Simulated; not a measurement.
A slice through MgF2 (rutile). The slice is one period of a (-1 1 0) plane (indices of the conventional cell) through atoms, with edges u (3.01 Å) and v (6.44 Å, at 90° to u); positions are given as fractions (u, v).

Method: LDA (plane waves to 420 eV, PAW, scalar-relativistic). k mesh 7×7×11. These are valence fields of a PAW run, semicore shells included where kept as valence: close to a nucleus they are smooth pseudo fields. MgF2 was relaxed with its symmetry unable to fall. The relaxation of MgF2 began in Pnnm and ended in this group.

```
|8864311113468|
|7654322223456|
|5443345543344|
|3322478874223|
|2222589985222|
|2212589985212|
|3322478874223|
|5443345543344|
|7654222222456|
|8864311113468|
|8875310013578|
|8864310013468|
|7654210012456|
|5542100001245|
|3321100001123|
|3221000000122|
|6531111111135|
|8852111111258|
|9973211112379|
|9973211112379|
|8862111111268|
|6531111111135|
|3221000000122|
|3321100001123|
|5442100001244|
|7653210012356|
|8864310013468|
|8875310013578|
```
Scale: ten equal steps from -1.37 (start of '0') to 1.46 (end of '9'), in the order '0123456789'. Values: log₁₀ of the valence density in e/Å³. The map has 13 points along u (one character each, u = 0 at the left) and 28 along v (v = 0 in the bottom row). The scale is logarithmic, as a density can span decades between atoms and voids.

Q: Locate and name the atoms in the plane.

A: Mg at (0.50, 0.80); Mg at (0.00, 0.30); F at (0.00, 0.61); F at (0.00, 0.00).
